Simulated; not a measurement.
PbS:
```xyz
2
Lattice="0.0000 2.9871 2.9871 2.9871 0.0000 2.9871 2.9871 2.9871 0.0000" Properties=species:S:1:pos:R:3 pbc="T T T"
Pb     0.0000     0.0000     0.0000
S      2.9871     2.9871     2.9871
```

Relaxed with r²SCAN.

Question: Give charges and volumes of the independent atoms from Bader basins, r²SCAN in a plane-wave PAW code.

Answer: 

```csv
atom,Bader charge (e),Bader volume (Å³)
Pb1,+1.06,24.7
S2,-1.06,28.6
```

Space group Fm-3m (rock salt). The cell was relaxed with r²SCAN under the symmetry of its start. Scalar-relativistic: spin–orbit coupling is off unless named, which matters more the heavier the elements.

Potentials: the later of the program's two PAW sets.
